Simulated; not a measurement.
GaCo (CsCl type, Pm-3m), DFT-r²SCAN with PAW potentials, all energies at zero smearing, with the estimated change up to a 700 eV cutoff added, with one set of potentials and settings (totals compare only within such a set). Cell of 2 atoms (1 Co, 1 Ga): -8922.166 eV.

```csv
element,reference phase,E (eV/atom)
Co,"Fm-3m, 1 atoms in the cell, spin-polarised",-5131.5584
Ga,"Cmce, 4 atoms in the cell",-3790.2689
```

Formation energy per atom, worked out: (-8922.166 − 1×(-5131.5584) − 1×(-3790.2689))/2 = -0.169 eV/atom (-16 kJ per mol of atoms), at 0 K, without zero-point energy or fitted corrections.

Symmetry was held in the r²SCAN relaxation. The final state is ferromagnetic, the only order run, not a proven ground state. The cell computed holds one magnetic atom, so no antiferromagnetic order was within reach. Other orbital occupations within this spin state were not tried. The references are the lowest solids computed at this level, not always the standard phases.

Potentials: the later of the program's two PAW sets.
